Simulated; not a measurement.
Eu (bcc (W type)), relaxed with PBE+D3(BJ) (plane waves, PAW): a = 4.267 Å, b = 4.267 Å, c = 4.267 Å, α = 90.00°, β = 90.00°, γ = 90.00°.

```
Property                                                                        Value
---------------------------  --------------------------------------------------------
B₀ by P(V) fit (GPa)                                                             15.4
spin order and moments (μB)  ferromagnetic; net 7.22 per atom; largest site about 7.2
```

Task: The same phase is relaxed and computed with r²SCAN in the same code. What are the cell and these values now?

Result: a = 4.4456 Å, b = 4.4456 Å, c = 4.4456 Å, α = 90.00°, β = 90.00°, γ = 90.00°.

B₀ by P(V) fit (GPa): 14.3
spin order and moments (μB): ferromagnetic; net 7.86 per atom; largest site about 7.8

Caveat: open 4f shells can settle in a state that is not the lowest. Spin orders computed, not proven ground states: Eu, bcc (W type) with PBE+D3(BJ) ferromagnetic; Eu, bcc (W type) with r²SCAN ferromagnetic. Relaxed far from the usual cell of the phase: Eu, bcc (W type) with PBE+D3(BJ). All cells were relaxed under the symmetry of their starts (and spin orders); stability against distortions was not tested throughout. No Hubbard U is applied. Scalar-relativistic: spin–orbit coupling is off unless named, which matters more the heavier the elements.

Potentials: the later of the program's two PAW sets.

The program is a plane-wave DFT code.
